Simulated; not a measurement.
The relaxed structure here is a generated cell of Pd: the first start was made by a random draw of sites in a space group, and the end was not matched to a known phase here, so it may be hypothetical. Known forms of Pd include space group No. 225.

The end point of a relaxation of Pd. Space group Pm-3m (No. 221), AFLOW prototype A_cP1_221_a (A_h). These are PBEsol (plane waves to 420 eV, PAW, scalar-relativistic) values and carry that method's errors.

Space group Pm-3m (No. 221); a = b = c = 2.566 Å, α = β = γ = 90.00°

| atom | site | symmetry | x | y | z |
|---|---|---|---|---|---|
| Pd | 1b | m-3m | 0.5000 | 0.5000 | 0.5000 |

| Item | Value |
|---|---|
| Volume per atom | 16.89 Å³ |
| Density | 10.47 g/cm³ |
| Band gap | zero (metallic) |
| Density of states at the Fermi level | about 1.5 states/eV/atom (0.05 eV Fermi–Dirac broadening, 18×18×18 k-mesh) |
| Shortest distances | Pd–Pd 2.57 Å |
| k-mesh | 18×18×18 |

No spin polarisation in the result.

The run could not lose the symmetry of its start, so the end can be a saddle point.
